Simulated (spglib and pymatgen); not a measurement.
## MnSb structure problem

```
MnSb
1.0
    4.15370     0.00000     0.00000
   -2.07685     3.59721     0.00000
    0.00000     0.00000     5.78780
Mn Sb
2 2
Cartesian
  0.00000   0.00000   0.00000
  0.00000   0.00000   2.89390
  2.07685   1.19907   4.34085
  0.00000   2.39814   1.44695
```

Task: Compute the reciprocal basis b1, b2, b3 (a_i·b_j = 2π δ_ij).

Result: rows in 1/Å:
```
1.5127  0.8733  0.0000
0.0000  1.7467  0.0000
0.0000  0.0000  1.0856
```

Zone volume 2.868 Å⁻³.

Task: Reduce the Γ-centred 12×12×6 Monkhorst–Pack mesh by symmetry and time reversal: how many points are left?

Result: 76 of 864.

Coordinates from mp-786 of the Materials Project (computed, not measured). (spglib and pymatgen; tolerance 0.01 Å.)
